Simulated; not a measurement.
# Nb2Te6Mo and its competing phases

Method: DFT PBE, scalar-relativistic, plane waves, PAW. All cells share a 420 eV cutoff and Γ-centred k meshes spaced at most about 0.3 Å⁻¹ (about 0.25 or finer for metals, 2π included). No spin polarisation.

Energies over the elements count from the elements' standard structures at the same level, with no fitted energy shifts.

All energies are static (0 K, no zero-point motion). No dispersion correction is applied, so the spacing and binding between layers, chains or molecules are poorly described (Nb2Te6Mo P-3m1, Te2Mo P6_3/mmc, NbTe2 C2/m). Spin–orbit coupling, which can matter for Te, is left out. The reference form of Te is held partly by dispersion forces, which this level lacks.

The competitors are the elements and 10 reference phases of this chemical system (from databases or known types, among them Nb2Te3, Nb3Te, Nb3Te4, Nb5Te4, NbTe, NbTe2, NbTe4, Te2Mo), relaxed at the same level; other known phases may be missing.

The candidate was reached from: Nb/Mo ordered on a cell of NbTe2.

```xyz
9
Lattice="3.6310 0.0000 0.0000 -1.8155 3.1446 0.0000 0.0000 0.0000 22.7056" Properties=species:S:1:pos:R:3 pbc="T T T"
Nb    0.0000    0.0000   19.0055
Nb    0.0000    0.0000    3.7002
Te    1.8155    1.0482    1.8394
Te    1.8155    1.0482    9.5516
Te    1.8155    1.0482   17.1328
Te    0.0000    2.0964   20.8662
Te    0.0000    2.0964    5.5728
Te    0.0000    2.0964   13.1540
Mo    0.0000    0.0000   11.3528
```

**Question.** Into what would it decompose?

**Answer.** Its formation energy is -0.307 eV/atom. The lowest competing mixture at this composition is this:

```tsv
phase	space group	source	share of atoms	ΔE_f (eV/atom)
Te2Mo	P6_3/mmc (No. 194)	Materials Project	0.3333	-0.267
NbTe2	C2/m (No. 12)	COD	0.6667	-0.462
```

The mixture lies at -0.397 eV/atom, and the candidate lies 90 meV/atom above it. The candidate matches no cell in the subsets of the Crystallography Open Database and the Materials Project at hand. It is metastable at best. Whether it is a true minimum wasn't tested by phonons.
